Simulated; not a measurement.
CoP:
Space group Pnma (No. 62); a = 5.0267 Å, b = 3.2506 Å, c = 5.5037 Å, α = 90.00°, β = 90.00°, γ = 90.00°

```csv
atom,site,symmetry,x,y,z
Co,4c,.m.,0.0015,0.7500,0.1973
P,4c,.m.,0.1914,0.2500,0.4184
```

Relaxed with r²SCAN (plane waves, PAW). Indices refer to the conventional cell of Pnma, a = 5.0267 Å, b = 3.2506 Å, c = 5.5037 Å, α = β = γ = 90.00°.

Problem. Simulate the powder diffraction pattern (Cu Kα, λ = 1.54184 Å; lines above 1 %) up to 2θ = 90°.

Solution. Simulated powder pattern, Cu Kα, λ = 1.54184 Å (kinematic, ideal powder, no thermal factors, no anomalous dispersion; the 30 strongest lines at most, above 1 %, up to 2θ = 90°):

| 2θ (°) | d (Å) | I/Imax (%) | hkl |
|---|---|---|---|
| 23.98 | 3.712 | 7.8 | (101) |
| 31.98 | 2.799 | 67 | (011) |
| 32.54 | 2.752 | 18 | (002) |
| 35.72 | 2.513 | 20 | (200) |
| 36.75 | 2.445 | 30 | (111) |
| 37.25 | 2.414 | 13 | (102) |
| 39.41 | 2.286 | 2.4 | (201) |
| 45.63 | 1.988 | 4.5 | (210) |
| 46.88 | 1.938 | 52 | (112) |
| 48.69 | 1.870 | 100 | (211) |
| 49.09 | 1.856 | 37 | (202) |
| 53.14 | 1.723 | 21 | (103) |
| 56.63 | 1.625 | 27 | (020) |
| 57.15 | 1.612 | 1.6 | (212) |
| 57.49 | 1.603 | 12 | (301) |
| 57.70 | 1.598 | 25 | (013) |
| 62.70 | 1.482 | 1.8 | (203) |
| 66.85 | 1.399 | 3.9 | (022) |
| 68.79 | 1.365 | 5.0 | (220) |
| 69.76 | 1.348 | 3.8 | (122) |
| 71.03 | 1.327 | 2.1 | (104) |
| 75.68 | 1.257 | 5.2 | (400) |
| 77.09 | 1.237 | 6.0 | (303) |
| 77.72 | 1.229 | 11 | (114) |
| 78.18 | 1.223 | 17 | (222) |
| 81.38 | 1.182 | 11 | (123) |
| 82.25 | 1.172 | 2.3 | (410) |
| 84.51 | 1.146 | 12 | (411) |
| 84.81 | 1.143 | 4.0 | (402) |
| 84.99 | 1.141 | 7.4 | (321) |

The workflow started from a Materials Project entry (that database holds measured and hypothetical structures alike); the Crystallography Open Database files this formula in space group No. 62, but the cells were not matched. Its standing as an ambient phase is unchecked. The cell was relaxed with r²SCAN under the symmetry of its start; whether a distortion lowers the energy is not shown. No spin polarisation was allowed.

Potentials: the later of the program's two PAW sets.
